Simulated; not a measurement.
HfSiO₄ in space group I4_1/amd (No. 141; Hf on 4a, Si on 4b, O on 16h) at seven volumes, DFT-PBEsol with PAW potentials, shape and atoms relaxed at each. One row is withheld.

| V (Å³/atom) | P (GPa) | gap on the k-mesh (eV) |
|---|---|---|
| 9.800 | 26.70 | 5.84 |
| 10.123 | 16.27 | 5.68 |
| 10.447 | 7.44 | 5.54 |
| 10.770 | 0.00 | 5.39 |
| 11.093 | ? | ? |
| 11.416 | -11.32 | 5.09 |
| 11.739 | -15.42 | 4.94 |

Task: Fit the shown pressures and predict the withheld one.

Result: Third-order Birch–Murnaghan: P = (3/2)B₀(x^(7/2) − x^(5/2))[1 + (3/4)(B′ − 4)(x − 1)] with x = (V₀/V)^(2/3). Least squares on the six rows gives V₀ = 10.772 Å³/atom, B₀ = 223.3 GPa, B′ = 4.98. At V = 11.093, x = 0.9806 and P = -6.10 GPa. The run itself gave -6.21 GPa.

Task: Do the same for the gap.

Result: A parabola in y = ln(V/V₀) gives E_g = 5.39 + (-5.0)y + (-2)y² eV; at y = 0.0294 that is 5.24 eV. The run gave 5.24 eV.

The cell was relaxed with PBEsol under the symmetry of its start. No spin polarisation was allowed. Spin–orbit coupling is left out wherever it is not named.

Potentials: the later of the program's two PAW sets.
